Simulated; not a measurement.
**AlRu under strain: Quadrupolar parameters**

The cell is a COD entry, relaxed with PBE at fixed cell and then changed (z compressed by 3 %, ions relaxed).

```xyz
2
Lattice="2.9916 0.0000 0.0000 0.0000 2.9916 0.0000 0.0000 0.0000 2.9019" Properties=species:S:1:pos:R:3 pbc="T T T"
Al    0.0000    0.0000    0.0000
Ru    1.4958    1.4958    1.4509
```

Atom numbers follow the list; atoms alike are taken as one site, whose name carries the number of the first.

Computed with an electronic-structure code: DFT, PBE, plane waves and PAW, scalar-relativistic, 420 eV cutoff, Γ-centred 16×16×16 k-points, Fermi–Dirac smearing 0.05 eV.

V_zz is the principal component of the electric field gradient with the largest magnitude, η = (V_xx − V_yy)/V_zz and C_Q = eQV_zz/h.

²⁷Al: I = 5/2, Q = 146.6 mb; 99Ru: I = 5/2, Q = 79.00 mb. Quadrupole moments are those of Pyykkö's year-2017 table.

Problem. Which values are expected at the nuclei?

Solution. 

```
site  atoms (order as listed)                          first shell  V_zz (10²¹ V/m²)     η  C_Q (MHz)
  Al                        1  8 Ru at 2.57 Å, 6 Al at 2.90–2.99 Å            -0.035  0.00     -0.124
  Ru                        2  8 Al at 2.57 Å, 6 Ru at 2.90–2.99 Å             -1.40  0.00      -2.67
```

An axis of threefold or higher order runs through Al and Ru, so V_zz lies along it and η is zero.

With no gap above 0.1 eV, as in a metal, the gradients can converge slowly in k. Without spin–orbit coupling (the program notes it for Ru) the gradients can shift by some per cent, and by up to a factor of two, as the program warns. With these PAW files V_zz is typically within 2 to 3 % of all-electron values, but misses above 10 % occur on Ru. At this changed cell the PBE pressure is 10 GPa.

The relaxation (1 step) took 7.2 s of wall time (7.2 s of CPU time) and 0.49 GiB at its peak, on 1 thread of Intel Xeon 6975P-C (Granite Rapids) (x86_64; 16 cores open to the job, memory cap 3.0 GiB, no GPU), a shared host with a load of 0.5 a core.
